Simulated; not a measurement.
GaN (zinc blende, F-43m) under volume change, the unnamed program at the LDA level (PAW), scaled uniformly.

| V (Å³/atom) | E − E(relaxed) (meV/atom) | P (GPa) | gap on the k-mesh (eV) |
|---|---|---|---|
| 10.060 | [?] | [?] | [?] |
| 10.392 | 28.1 | 14.33 | 2.36 |
| 10.723 | 6.6 | 6.59 | 2.15 |
| 11.055 | 0.0 | 0.00 | 1.96 |
| 11.387 | 5.9 | -5.60 | 1.76 |
| 11.718 | [?] | [?] | [?] |
| 12.050 | 48.4 | -14.42 | 1.40 |

Task: Some entries are withheld; supply them.

Result: 
- 10.060, E − E(relaxed) (meV/atom): 66.9
- 10.060, P (GPa): 23.42
- 10.060, gap on the k-mesh (eV): 2.57
- 11.718, E − E(relaxed) (meV/atom): 22.6
- 11.718, P (GPa): -10.37
- 11.718, gap on the k-mesh (eV): 1.58

Task: What does a third-order Birch–Murnaghan fit give for V₀, B₀ and B′?

Result: V₀ = 11.06 Å³/atom, B₀ = 202 GPa, B′ = 4.4.

Task: How does the gap respond to pressure near equilibrium?

Result: dE_g/d ln V ≈ -6.5 eV, so dE_g/dP = −(dE_g/d ln V)/B₀ ≈ 32 meV/GPa (for the gap sampled on this mesh).

Symmetry was held in the LDA relaxation; phonons on a q-mesh show no instability. Scalar-relativistic: spin–orbit coupling is off unless named, which matters more the heavier the elements.

Potentials: the later of the program's two PAW sets.
